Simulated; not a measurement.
Input:

Input:
```yaml
crystal:
  lattice:
    - [4.152568554, 0.0, 0.0]
    - [-2.076284277, 3.5962298587, 0.0]
    - [0.0, 0.0, 13.5970253985]
  atoms:
    - { symbol: In, position: [0.6666666667, 0.3333333333, 0.9999954048] }
    - { symbol: P, position: [0.6666666667, 0.3333333333, 0.187712762] }
    - { symbol: In, position: [0.0, 0.0, 0.2501168378] }
    - { symbol: P, position: [0.0, 0.0, 0.4371749954] }
    - { symbol: In, position: [0.3333333333, 0.6666666667, 0.4999954048] }
    - { symbol: P, position: [0.3333333333, 0.6666666667, 0.687712762] }
    - { symbol: In, position: [0.0, 0.0, 0.7501168378] }
    - { symbol: P, position: [0.0, 0.0, 0.9371749954] }
kpoints:
  mp_grid: { grid: [8, 8, 2] }
hamiltonian:
  xc: pbesol
  pseudopotentials: { paw: { folder: ./paw }, kind: paw }
scf:
  occupations: { method: fixed }
dielectric: {}
```

Output (shortened):

```
Pseudopotential: In, paw, valence charge 13
Pseudopotential: P, paw, valence charge 5
Functional definition: PBEsol
Crystal: 8 atoms, lattice volume = 203.052 Å³
Basis set: ecut = 420 eV, 3903 PW (Γ), exchange–correlation on 60×60×192 points (8 copies of the dense FFT grid, shifted against one another)
Bands: 44, of which v1, the nominal top of the filled ones, is band 36 counted from 1 (35 counted from 0)
Symmetry: 12 space group operations
k-points: 42 of 128 (irreducible under 2 space group operations, time reversal used)
SCF iter   1: F=—  HF=-25064.557483 eV  |F-HF|=—  |Δ(HF+E_count)|=         —  Δρ=3.26e-2  dr2=2.99e0  ethr=3.10e-3  ⟨swp⟩=6.5  Hψ=7267  notcnv=0  defer=227
preconditioner: auto → Resta (q_TF=auto, 2.295 Å⁻¹)
SCF iter   2: F=—  HF=-25063.807244 eV  |F-HF|=—  |Δ(HF+E_count)|=   7.50e-1  Δρ=1.78e-2  dr2=6.36e-1  ethr=3.10e-3  ⟨swp⟩=2.6  Hψ=2750  notcnv=0  defer=233
SCF iter   3: F=—  HF=-25063.687776 eV  |F-HF|=—  |Δ(HF+E_count)|=   1.19e-1  Δρ=3.89e-3  dr2=3.65e-2  ethr=8.84e-4  ⟨swp⟩=2.7  Hψ=2348  notcnv=0  defer=250
SCF iter   4: F=—  HF=-25063.688578 eV  |F-HF|=—  |Δ(HF+E_count)|=   8.03e-4  Δρ=8.99e-4  dr2=2.94e-3  ethr=5.07e-5  ⟨swp⟩=3.4  Hψ=3309  notcnv=0  defer=252
SCF iter   5: F=—  HF=-25063.690040 eV  |F-HF|=—  |Δ(HF+E_count)|=   1.46e-3  Δρ=3.78e-4  dr2=3.46e-4  ethr=4.08e-6  ⟨swp⟩=2.8  Hψ=3251  notcnv=0  defer=252
SCF iter   6: F=—  HF=-25063.690460 eV  |F-HF|=—  |Δ(HF+E_count)|=   4.20e-4  Δρ=4.47e-5  dr2=4.39e-6  ethr=4.80e-7  ⟨swp⟩=2.0  Hψ=2481  notcnv=0  defer=252
SCF iter   7: F=—  HF=-25063.690368 eV  |F-HF|=—  |Δ(HF+E_count)|=   9.20e-5  Δρ=8.38e-6  dr2=2.42e-7  ethr=6.10e-9  ⟨swp⟩=2.8  Hψ=2644  notcnv=0  defer=252
SCF iter   8: F=—  HF=-25063.690368 eV  |F-HF|=—  |Δ(HF+E_count)|=   3.53e-7  Δρ=2.92e-6  dr2=3.31e-8  ethr=3.36e-10  ⟨swp⟩=2.1  Hψ=2385  notcnv=0  defer=252
SCF iter  11: F=-25063.690368 eV  HF=-25063.690368 eV  |F-HF|=0.00e0  |Δ(HF+E_count)|=  2.04e-10  Δρ=7.71e-8  dr2=1.78e-11  ethr=1.00e-12  ⟨swp⟩=13.2  Hψ=7852  notcnv=0
SCF 1 converged in 11 iterations: F = -25063.690368 eV  dr2 = 1.78e-11
NSCF: frozen V_eff on 2 k-points
DFPT response loops at Γ: preconditioner auto → Resta (q_TF=auto, 2.295 Å⁻¹)  ε∞=10.0 (no band partly filled) …
── the response to a field inside a basis, on 18×18×6 k-points: an SCF that follows is theirs, and a resumed run solves both again ──
Crystal: 8 atoms, lattice volume = 203.052 Å³
Bands: 37, of which v1, the nominal top of the filled ones, is band 36 counted from 1 (35 counted from 0)
k-points: 270
SCF iter   1: F=—  HF=-25063.449402 eV  |F-HF|=—  |Δ(HF+E_count)|=         —  Δρ=3.67e-4  dr2=1.56e-4  ethr=1.00e-1
preconditioner: auto → Resta (q_TF=auto, 2.295 Å⁻¹)
SCF iter   2: F=—  HF=-25063.449394 eV  |F-HF|=—  |Δ(HF+E_count)|=   8.24e-6  Δρ=1.81e-4  dr2=4.18e-5  ethr=2.17e-7
SCF iter   3: F=—  HF=-25063.449407 eV  |F-HF|=—  |Δ(HF+E_count)|=   1.35e-5  Δρ=4.86e-5  dr2=5.77e-6  ethr=5.81e-8
SCF iter   4: F=—  HF=-25063.449409 eV  |F-HF|=—  |Δ(HF+E_count)|=   1.80e-6  Δρ=8.57e-6  dr2=2.43e-7  ethr=8.01e-9
SCF iter   5: F=-25063.449409 eV  HF=-25063.449409 eV  |F-HF|=2.77e-8  |Δ(HF+E_count)|=   2.04e-7  Δρ=2.84e-6  dr2=2.31e-8  ethr=3.37e-10
SCF 1 converged in 5 iterations: F = -25063.449409 eV  dr2 = 2.31e-8
DFPT response loops at Γ: preconditioner auto → Resta (q_TF=auto, 2.295 Å⁻¹)  ε∞=9.5 (no band partly filled) …
SCF converged after 11 iterations
Free energy (F): -25063.690368 eV
Harris-Foulkes:  -25063.690368 eV  (|F-HF|=0.00e0)
Internal energy: -25063.690368 eV  (E = F + TS)
E sigma→0 (E₀):  -25063.690368 eV
Fermi energy:    6.841296 eV
--- Per-component energies (eV) ---
  E_band       = -219.496935
  E_kinetic    = 1149.775635
  E_local      = -5353.416833  (includes V_loc(G=0)·N_el)
  E_nonlocal   = 1444.353371
  E_hartree    = 2142.248410
  E_xc         = -853.440078
  E_vxc        = -600.507247  (∫ρ·V_xc dr)
  E_paw        = -18727.805823  (= ΣΔE_a)
  E_vpaw       = -1144.199227  (= ΣTr[D̂ρ^β])
  E_aug_tail   = 0.000545  (compensation charges beyond the density's cutoff)
  E_ewald      = -4866.533592
  E_core_change = 1.127999  (= ΣΔE_core)
  E_smearing   =  0.000000  (= −TS)
  E_closure    =  0.000000  (closes the sum)
  Σ components = -25063.690368   (vs F -25063.690368, Δ=0.00e0)
  [band-id]    e_kinetic+e_local+e_nonlocal+2·e_hartree+e_vxc+e_vpaw+e_augmentation_tail = -219.496938   (vs E_band -219.496935, Δ=-2.78e-6)
--- Band table (eV; the first three rows and the last of 42) ---
  k-point 0: bands = ["-7.4402", "-7.3838", "-7.3818", "-7.3217", "-7.3185", "-7.3185", "-7.3080", "-7.3080", "-7.2957", "-7.2957", "-7.2882", "-7.2882", "-7.1787", "-7.1787", "-7.1755", "-7.1755", "-7.1621", "-7.1621", "-7.1555", "-7.1555", "-4.6724", …
  k-point 1: bands = ["-7.4237", "-7.4237", "-7.3400", "-7.3400", "-7.3141", "-7.3141", "-7.3141", "-7.3141", "-7.2912", "-7.2912", "-7.2912", "-7.2912", "-7.1773", "-7.1773", "-7.1773", "-7.1773", "-7.1586", "-7.1586", "-7.1586", "-7.1586", "-4.4954", …
  k-point 2: bands = ["-7.4466", "-7.3994", "-7.3943", "-7.3376", "-7.3148", "-7.3111", "-7.2991", "-7.2976", "-7.2888", "-7.2867", "-7.2816", "-7.2781", "-7.1855", "-7.1805", "-7.1766", "-7.1724", "-7.1679", "-7.1619", "-7.1596", "-7.1528", "-4.5138", …
  k-point 41: bands = ["-7.4723", "-7.4723", "-7.4446", "-7.4446", "-7.2768", "-7.2768", "-7.2652", "-7.2652", "-7.2555", "-7.2555", "-7.2367", "-7.2367", "-7.1929", "-7.1929", "-7.1820", "-7.1820", "-7.1632", "-7.1632", "-7.1512", "-7.1512", "-2.9754", …
--- Dielectric response (ions clamped): 3 representative field directions + reference, inside a basis on a mesh of 1944 k-points (Σ response iterations 12) ---
  ε∞ (high-frequency dielectric tensor):
       11.211152     0.000000     0.000000
        0.000000    11.211152     0.000000
        0.000000     0.000000    11.238247
  Born effective charges Z* (e; rows j = field, columns β = displacement):
    site 0:
         2.45469    0.00000    0.00000
         0.00000    2.45469    0.00000
         0.00000    0.00000    2.53887
    site 1:
        -2.44870    0.00000    0.00000
         0.00000   -2.44870    0.00000
         0.00000    0.00000   -2.55150
    site 2:
         2.42756    0.00000    0.00000
         0.00000    2.42756    0.00000
         0.00000    0.00000    2.54648
    site 3:
        -2.43354    0.00000    0.00000
         0.00000   -2.43354    0.00000
         0.00000    0.00000   -2.53385
    site 4:
         2.45469    0.00000    0.00000
         0.00000    2.45469    0.00000
         0.00000    0.00000    2.53887
    site 5:
        -2.44870    0.00000    0.00000
         0.00000   -2.44870    0.00000
         0.00000    0.00000   -2.55150
    site 6:
         2.42756    0.00000    0.00000
         0.00000    2.42756    0.00000
         0.00000    0.00000    2.54648
    site 7:
        -2.43354    0.00000    0.00000
         0.00000   -2.43354    0.00000
         0.00000    0.00000   -2.53385
  Z* charge neutrality: 5.234e-2 e pre-enforcement
  solved inside a basis spanned on kpoints, on 18×18×6 k-points transformed towards the longest dipole …
```

Cost: about 15 core-minutes (a rough figure) on shared cores.

Space group P6_3mc. The start of the workflow was typed in or built on a structure type; the Crystallography Open Database copy checked does not list it. It is not the phase usual at ambient conditions (space group No. 216). The cell was relaxed with PBEsol under the symmetry of its start; whether a distortion lowers the energy is not shown. Spin–orbit coupling is left out wherever it is not named.

Potentials: the earlier of the program's two PAW sets. The files were generated under PBE; for other functionals the program regenerates the frozen cores, and for LDA and PBEsol the local potential too.

The program is a plane-wave DFT code.
